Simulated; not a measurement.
Relaxed MgTl (CsCl type):

```yaml
crystal:
  lattice:
    - [7.38520, 0.00000, 0.00000]
    - [3.69260, 3.69260, 0.00000]
    - [3.69260, 0.00000, 3.69260]
  atoms:
    - { symbol: Mg, position: [0.00000, 0.00000, 0.00000] }
    - { symbol: Mg, position: [0.50000, 0.00000, 0.00000] }
    - { symbol: Tl, position: [0.75000, 0.50000, 0.50000] }
    - { symbol: Tl, position: [0.25000, 0.50000, 0.50000] }
```

The atoms are displaced by Q × the pattern below (from a DFPT mode at R = (0.5, 0.5, 0.5), largest move 1; Q in Å), at fixed cell. It is one choice among 3 degenerate patterns. (q is in reciprocal vectors of the primitive cell; the cell shown is doubled to hold the pattern.)

```csv
atom,x,y,z
Mg1,0.000,0.000,1.000
Mg2,0.000,0.000,-1.000
```

Atoms not listed stay in place.

Level of theory: PBE (plane waves to 420 eV, PAW, scalar-relativistic). k mesh 13×13×13 (Γ-centred), Fermi-Dirac smearing 0.05 eV. E stands for the smeared free energy. With partly filled bands, energies and forces of such displacements shift with the k mesh and the smearing. MgTl was relaxed with its symmetry unable to fall. Spin-orbit coupling is left out, though Tl is heavy. The zero of ΔE is the undisplaced structure. The last digit holds for this mesh only.

| Q (Å) | ΔE (meV/cell) |
|---|---|
| -0.1000 | 15.30 |
| -0.0833 | 10.56 |
| -0.0667 | withheld |
| -0.0500 | 3.77 |
| -0.0333 | 1.67 |
| -0.0167 | 0.42 |
| 0.0000 | 0.00 |
| 0.0167 | 0.42 |
| 0.0333 | 1.67 |
| 0.0500 | 3.77 |
| 0.0667 | withheld |
| 0.0833 | 10.56 |
| 0.1000 | 15.30 |

Fit an even polynomial form (powers 2, 4) to the given rows and predict ΔE at Q = 0.0667.

Least squares on the 11 given rows: ΔE = (1502)·Q² + (2788)·Q⁴, in meV/cell with Q in Å; root-mean-square residual 0.002 meV/cell. At 0.0667 the fit gives 6.74 meV/cell; the calculation gives 6.72 meV/cell, so the interpolation is off by 0.02 (+0.3 %). The quadratic term alone would give 6.68 meV/cell.

(For displaced atoms, the force is minus the slope of the energy, and its curvature is a force constant, which sets phonon frequencies.)
